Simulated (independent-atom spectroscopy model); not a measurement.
## FeCo₃P₄O₁₆: ion backscattering

Material: FeCo₃P₄O₁₆, density 3.622 g/cm³ (from a DFT-relaxed cell). Calculated for a thin film: kinematic factor at the mean atomic weight, Rutherford cross section in the laboratory frame with L'Ecuyer screening, area = atoms × cross section. Energy loss, isotope splitting and nuclear resonances are left out, resolution is ideal, and atoms about as light as the ion give no peak.

Conditions: 1 MeV ⁴He ions, scattering angle 165°.

| energy (keV) | assignment | relative intensity | kinematic factor | cross section (b/sr) |
| --- | --- | --- | --- | --- |
| 366 | O | 42.0 | 0.3659 | 0.302 |
| 600 | P | 40.4 | 0.5999 | 1.16 |
| 754 | Fe | 30.9 | 0.7540 | 3.56 |
| 765 | Co | 100.0 | 0.7653 | 3.84 |

Question: How do the shares of the listed intensity compare with the atomic fractions?

Answer: Co: 46.9 % of the intensity, 12.5 % of the atoms; O: 19.7 % of the intensity, 66.7 % of the atoms; P: 18.9 % of the intensity, 16.7 % of the atoms; Fe: 14.5 % of the intensity, 4.2 % of the atoms. The Rutherford cross section grows roughly as Z².
